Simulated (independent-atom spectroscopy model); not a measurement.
**Ion backscattering of Li₄Fe₃OF₈**

Material: Li₄Fe₃OF₈, density 3.665 g/cm³ (from a DFT-relaxed cell). Simulated ion backscattering from a thin film (Rutherford cross sections with L'Ecuyer screening, mean atomic weights, no energy loss or resonances); ideal resolution, and atoms about as light as the ion give no peak.

Input settings:

```yaml
task: "rbs"
elements: ["Li", "Fe", "O", "F"]
counts: [4, 3, 1, 8]
density: 3.665   # g/cm^3
ion: "He"
ion_energy: 1.0   # MeV
scattering_angle: 120   # deg
```

Conditions: 1 MeV ⁴He ions, scattering angle 120°.

```csv
energy (keV),assignment,relative intensity,kinematic factor,cross section (b/sr)
134,Li,1.1,0.1344,0.0514
464,O,3.0,0.4635,0.547
526,F,30.7,0.5258,0.708
806,Fe,100.0,0.8062,6.14
```

Q: How do the shares of the listed intensity compare with the atomic fractions?

A: Fe: 74.2 % of the intensity, 18.8 % of the atoms; F: 22.8 % of the intensity, 50.0 % of the atoms; O: 2.2 % of the intensity, 6.2 % of the atoms; Li: 0.8 % of the intensity, 25.0 % of the atoms. The Rutherford cross section grows roughly as Z².
